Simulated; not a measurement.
A starting guess for Ge2Sb2Te5:

```yaml
crystal:
  lattice:
    - [4.31603, 0.00000, 0.00000]
    - [-2.15802, 3.73779, 0.00000]
    - [0.00000, 0.00000, 17.80693]
  atoms:
    - { symbol: Te, position: [0.00000, 0.00000, 0.98706] }
    - { symbol: Sb, position: [0.33333, 0.66667, 0.09088] }
    - { symbol: Te, position: [0.66667, 0.33333, 0.19683] }
    - { symbol: Sb, position: [0.00000, 0.00000, 0.31859] }
    - { symbol: Te, position: [0.33333, 0.66667, 0.41239] }
    - { symbol: Te, position: [0.66667, 0.33333, 0.59623] }
    - { symbol: Ge, position: [0.00000, 0.00000, 0.66759] }
    - { symbol: Te, position: [0.33333, 0.66667, 0.79638] }
    - { symbol: Ge, position: [0.66667, 0.33333, 0.87522] }
```

### Question
What pressure and largest force component does the unnamed program at the PBE+D3(BJ) level (PAW) find here?

### Answer
-1.8 GPa and 0.73 eV/Å.

### Question
Cell and atoms are relaxed under the start's symmetry. What changes?

### Answer
The volume shrinks by 5.8 % and the energy changes by -33 meV/atom; space group P3m1. Structure at the end of this first relaxation, on a coarse k-mesh:
```yaml
crystal:
  lattice:
    - [4.24476, 0.00000, 0.00000]
    - [-2.12238, 3.67607, 0.00000]
    - [0.00000, 0.00000, 17.33805]
  atoms:
    - { symbol: Te, position: [0.00000, 0.00000, 0.99695] }
    - { symbol: Sb, position: [0.33333, 0.66667, 0.09752] }
    - { symbol: Te, position: [0.66667, 0.33333, 0.20862] }
    - { symbol: Sb, position: [0.00000, 0.00000, 0.32597] }
    - { symbol: Te, position: [0.33333, 0.66667, 0.42435] }
    - { symbol: Te, position: [0.66667, 0.33333, 0.57470] }
    - { symbol: Ge, position: [0.00000, 0.00000, 0.65736] }
    - { symbol: Te, position: [0.33333, 0.66667, 0.78605] }
    - { symbol: Ge, position: [0.66667, 0.33333, 0.86966] }
```

The start of the workflow was typed in or built on a structure type; neither database checked (COD, Materials Project) lists it. It is not the phase usual at ambient conditions (space group No. 164). The cell was relaxed with PBE+D3(BJ) under the symmetry of its start; whether a distortion lowers the energy is not shown. Scalar-relativistic: spin–orbit coupling is off unless named, which matters more the heavier the elements.

Potentials: the earlier of the program's two PAW sets.
